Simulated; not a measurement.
antiAuCu3-structured Th3Ir

Method: PBEsol, scalar-relativistic; no spin polarisation; PAW, 420 eV, 8×8×8 k-mesh, Gaussian smearing of 0.05 eV. The datasets are the program's generated set soft_2.

```xyz
4
Lattice="4.6777 0.0000 0.0000 0.0000 4.6777 0.0000 0.0000 0.0000 4.6777" Properties=species:S:1:pos:R:3 pbc="T T T"
Th    0.0000    2.3389    2.3389
Th    2.3389    2.3389    0.0000
Th    2.3389    0.0000    2.3389
Ir    0.0000    0.0000    0.0000
```

The structure was built from a prototype; whether the compound forms in it isn't claimed.

Question: Which orbitals carry the states at the Fermi level, and how many states are there?

Answer: Within 0.1 eV of it: Th 6d 56 %, Th 5f 19 %, Ir 5d 18 % (shares among the projected shells; no valence p shell of Th is among them; no valence p shell of Ir is among them). The density of states at the Fermi level is about 7 states/eV per cell, averaged over 0.3 eV.

Density of states (tetrahedra, averaged over 0.5 eV; states/eV per cell of 4 atoms; energy in eV from the Fermi level; projections on Löwdin-orthogonalised atomic orbitals, summed over sites):

| E | total | Th 6d | Ir 5d | Th 5f | Th 7s | Ir 6s |
| --- | --- | --- | --- | --- | --- | --- |
| -5.60 | 0.1 | 0.0 | 0.0 | 0.0 | 0.1 | 0.0 |
| -5.10 | 0.3 | 0.1 | 0.0 | 0.0 | 0.1 | 0.1 |
| -4.60 | 0.8 | 0.3 | 0.0 | 0.0 | 0.1 | 0.2 |
| -4.10 | 1.6 | 0.7 | 0.1 | 0.1 | 0.2 | 0.4 |
| -3.60 | 2.4 | 1.0 | 0.5 | 0.1 | 0.2 | 0.4 |
| -3.10 | 5.8 | 2.2 | 2.7 | 0.2 | 0.5 | 0.0 |
| -2.60 | 7.3 | 2.2 | 3.9 | 0.4 | 0.5 | 0.0 |
| -2.10 | 7.5 | 1.5 | 4.8 | 0.5 | 0.2 | 0.1 |
| -1.60 | 3.4 | 1.4 | 1.3 | 0.3 | 0.2 | 0.1 |
| -1.10 | 3.2 | 1.8 | 0.6 | 0.4 | 0.2 | 0.1 |
| -0.60 | 4.4 | 2.4 | 0.8 | 0.6 | 0.3 | 0.1 |
| -0.10 | 7.1 | 3.9 | 1.2 | 1.3 | 0.3 | 0.0 |
| 0.40 | 6.4 | 3.1 | 0.6 | 2.0 | 0.2 | 0.0 |
| 0.90 | 5.7 | 2.2 | 0.4 | 2.6 | 0.2 | 0.0 |

The calculation's cell holds 53 valence electrons, an odd number. Without magnetic order each band takes two, so one stays part-filled and the crystal must be a metal. (Only strong correlation, outside this picture, could make a Mott insulator of it.)

These numbers lack spin–orbit coupling. A displaced or strained copy of the relaxed cell lay 2.2 meV/atom lower, so the structure isn't a true minimum at this level, unless the mesh, which matters in a metal, makes it so.

Run times: of two timed runs behind this (PBEsol single point; inputs of 4 atoms), the shorter needed 4.8 s of wall time and the longer 7.1 s, on 4 threads (processor not recorded). The program was a development build.
